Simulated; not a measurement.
Al2ZnO4:
```cif
data_Al16O32Zn8
_chemical_formula_sum 'Zn8 Al16 O32'
_space_group_name_H-M_alt 'Fd-3m :1'
_space_group_IT_number 227
_space_group_name_Hall 'F 4d 2 3 -1d'
_cell_length_a 8.09059
_cell_length_b 8.09059
_cell_length_c 8.09059
_cell_angle_alpha 90.000
_cell_angle_beta 90.000
_cell_angle_gamma 90.000
loop_
_atom_site_label
_atom_site_type_symbol
_atom_site_symmetry_multiplicity
_atom_site_Wyckoff_symbol
_atom_site_fract_x
_atom_site_fract_y
_atom_site_fract_z
_atom_site_occupancy
Zn1 Zn 8 b 0.50000 0.50000 0.50000 1
Al1 Al 16 c 0.12500 0.12500 0.12500 1
O1 O 32 e 0.36110 0.36110 0.36110 1
```
(The calculation used a cell of 14 atoms; values per cell refer to that cell.)

Relaxed with PBEsol. Plane-wave PAW PBEsol gives a gap of 3.98 eV.

Question: What gap does HSE06 give on the same cell (PAW)?

Answer: 5.96 eV, 1.98 eV more. The hybrid was solved on a coarser mesh and at special points; its gap is the smallest among all of these.

```tsv
k	v1 PBEsol	c1 PBEsol	v1 HSE06	c1 HSE06
Γ	0.00	3.98	0.00	5.96
X	-0.53	6.88	___	___
L	-0.31	6.18	___	___
W	-0.61	6.98	___	___
K	-0.32	6.84	___	___
```

Question: Top valence (v1) and lowest conduction level (c1) in eV from each method's valence maximum (which need not be a listed point): supply the withheld HSE06 values.

Answer: 
- L, v1 HSE06: -0.30
- L, c1 HSE06: 8.26
- W, v1 HSE06: -0.69
- W, c1 HSE06: 9.12
- K, v1 HSE06: -0.34
- K, c1 HSE06: 8.96
- X, v1 HSE06: -0.56
- X, c1 HSE06: 9.00

Cost on shared cores: the PBEsol run (SCF on a 6×6×6 mesh, then bands and DOS) about 60 core-seconds (a rough figure), the HSE06 run (SCF on 4×4×4, then a few points) around 6 core-minutes (rough); the tasks are unlike.

The cell was relaxed with PBEsol under the symmetry of its start; of distortions, only those at the zone centre were tested.

Potentials: the later of the program's two PAW sets.
